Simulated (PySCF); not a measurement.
A molecule has these computed properties:

| Item | Value |
|---|---|
| mean static polarisability (PBE/def2-TZVP, PySCF; gas phase, geometry B3LYP-D3(BJ)/def2-SVP) | 95.5 bohr³ |
| dipole moment (M06-2X/def2-TZVP, PySCF; gas phase, geometry B3LYP-D3(BJ)/def2-SVP) | 3.16 D |
| mean static polarisability (M06-2X/def2-TZVP, PySCF; gas phase, geometry B3LYP-D3(BJ)/def2-SVP) | 91.0 bohr³ |
| orbital gap (PBE/def2-TZVP, PySCF; gas phase, geometry B3LYP-D3(BJ)/def2-SVP) | 3.21 eV |
| highest occupied level (PBE/def2-TZVP, PySCF; gas phase, geometry B3LYP-D3(BJ)/def2-SVP) | -5.99 eV |
| dipole moment (PBE/def2-TZVP, PySCF; gas phase, geometry B3LYP-D3(BJ)/def2-SVP) | 2.65 D |
| highest occupied level (M06-2X/def2-TZVP, PySCF; gas phase, geometry B3LYP-D3(BJ)/def2-SVP) | -8.56 eV |
| orbital gap (M06-2X/def2-TZVP, PySCF; gas phase, geometry B3LYP-D3(BJ)/def2-SVP) | 7.89 eV |

**Question.** Which substance is it?
A) C2H4Cl2Ge (SMILES C=[CH][GeH]([Cl])[Cl])
B) C4H7NS (SMILES CSC=C=CN)
C) CH3Cl2NSi2 (SMILES Cl[Si]1(Cl)N=C[SiH2]1)
D) C4H7ClSi (SMILES C#C[Si](C)(C)Cl)

**Answer.** C, CH3Cl2NSi2 (SMILES Cl[Si]1(Cl)N=C[SiH2]1). The others differ: C4H7NS (SMILES CSC=C=CN) has highest occupied level -4.78 eV (PBE/def2-TZVP, PySCF; gas phase, geometry r2SCAN-D4/def2-SVP) and orbital gap 3.94 eV (PBE/def2-TZVP, PySCF; gas phase, geometry r2SCAN-D4/def2-SVP); C2H4Cl2Ge (SMILES C=[CH][GeH]([Cl])[Cl]) has orbital gap 5.22 eV (PBE/def2-TZVP, PySCF; gas phase, geometry PBE0-D3(BJ)/def2-SVP) and highest occupied level -7.38 eV (PBE/def2-TZVP, PySCF; gas phase, geometry PBE0-D3(BJ)/def2-SVP); C4H7ClSi (SMILES C#C[Si](C)(C)Cl) has orbital gap 5.69 eV (PBE/def2-TZVP, PySCF) and highest occupied level -6.96 eV (PBE/def2-TZVP, PySCF).
